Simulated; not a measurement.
Question: Bulk modulus by a P(V) fit from LDA minus that from PBE (% of the latter), each on its own relaxed cell (plane waves, PAW; no spin–orbit coupling, no Hubbard U), over 13 phases of the class «elements»: what sign and size do you expect?

Answer: Mean 25 %, median 23 %, mean absolute 25 %; eight in ten lie between 9 and 49 %, and 100 % are above zero.

Some cases that may be named, with their rank among the 13 from the lowest: Al, fcc (Cu type) 7 % (rank 1); Zr, hcp (Mg type) 9 % (rank 2); Ge, diamond 23 % (rank 7); Sn, diamond 26 % (rank 8); Sb, A7 (α-As type) 51 % (rank 12); Bi, A7 (α-As type) 59 % (rank 13).

The phases are those computed here (of each formula those with measured values and the lowest at some level), not a balanced benchmark, and neither functional is the truth. Pairs that end in unlike spin orders or unlike minima (c/a over 6 % apart, 30 % for weakly bound crystals), magnets with 4f shells, solids of gases and phases set aside for tests are left out.

Not the usual ambient phase: Sn, diamond. All cells were relaxed under the symmetry of their starts (and spin orders); stability against distortions was not tested throughout. Named crystals with no word on spin ran without spin polarisation. Scalar-relativistic: spin–orbit coupling is off unless named, which matters more the heavier the elements.

Potentials: the earlier of the program's two PAW sets. The files were generated under PBE; for other functionals the program regenerates the frozen cores, and for LDA and PBEsol the local potential too.

The program is a plane-wave DFT code.
